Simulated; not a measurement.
TePb₂Se, ordered on the rocksalt lattice (R-3m) with 4 atoms a cell, relaxed with r2SCAN, was run in a plane-wave code under altered settings. All numbers are computed, without spin polarisation but where a row says otherwise.

```
Se Te Pb
1.0
     2.24736    1.29752    7.33219
    -2.24736    1.29752    7.33219
     0.00000   -2.59503    7.33219
Se Te Pb
1 1 2
Direct
  0.00000 0.00000 0.00000
  0.50000 0.50000 0.50000
  0.25540 0.25540 0.25540
  0.74460 0.74460 0.74460
```

The base run's other keys:
```yaml
kpoints:
  mp_grid: { grid: [4, 4, 4] }
hamiltonian:
  xc: hse06
scf:
  occupations: { method: fixed }
  n_extra_bands: 5
```

It takes 17 iterations with 2491 plane waves at 420 eV and 13 k points, and leaves a mean stress of -0.25 GPa. The gap over this mesh is 0.999 eV. It ran on 4 threads of Arm Neoverse N1, with other jobs on the host.

Outcomes, with energy and stress as changes against the base:

| setting | outcome | ΔF (meV/atom) | Δ mean stress (GPa) | gap on the mesh (eV) | iterations | wall time |
| --- | --- | --- | --- | --- | --- | --- |
| PBE hybrid, exx coeff 0.1, omega 0.2078 1/Å | converged | – | +0.6 | 0.748 | 15 | 62 s |
| PBE hybrid, exx coeff 1.0, omega 0.3 1/Å | converged | – | -2.1 | 1.934 | 24 | 91 s |
| PBE hybrid, exx coeff -0.2, omega 0.1 1/Å | refused | – | – | – | – | 0.04 s |
| scf.eigensolver.kind: dense | refused | – | – | – | – | 11 s |

A dash marks a value that wasn't obtained or can't be compared. Stress is positive in compression. The base took 67 s.

- PBE hybrid, exx coeff 0.1, omega 0.2078 1/Å. That is 10 % exact exchange, screened with ω = 0.2078 1/Å, against HSE06's 25 % screened at 0.208 1/Å. The mean stress moves by +0.6 GPa and the gap on the mesh by -0.251 eV (to 0.748). Totals of different functionals aren't comparable.
- PBE hybrid, exx coeff 1.0, omega 0.3 1/Å. That is 100 % exact exchange, screened with ω = 0.3 1/Å, against HSE06's 25 % screened at 0.208 1/Å. The mean stress moves by -2.1 GPa and the gap on the mesh by +0.936 eV (to 1.934). Totals of different functionals aren't comparable.
- PBE hybrid, exx coeff -0.2, omega 0.1 1/Å. The program doesn't start. Error: invalid value for `hamiltonian.xc.exx.coeff`: must be finite and in (0, 1]; got -0.2
- scf.eigensolver.kind: dense. The input is refused before any iteration. Error: memory limit exceeded: the `hybrid cycle` phase needs 4.05 GiB against the run's memory maximum of 3.60 GiB (the exchange builds sum over pairs of orbitals there, since a memory limit declined their separable form […]

Spin-orbit coupling is left out; in compounds of Pb, Bi, Tl or Hg it can lower a gap by up to about 1 eV, split its edges or invert the bands.

The stress of a hybrid is loosely converged in these runs.
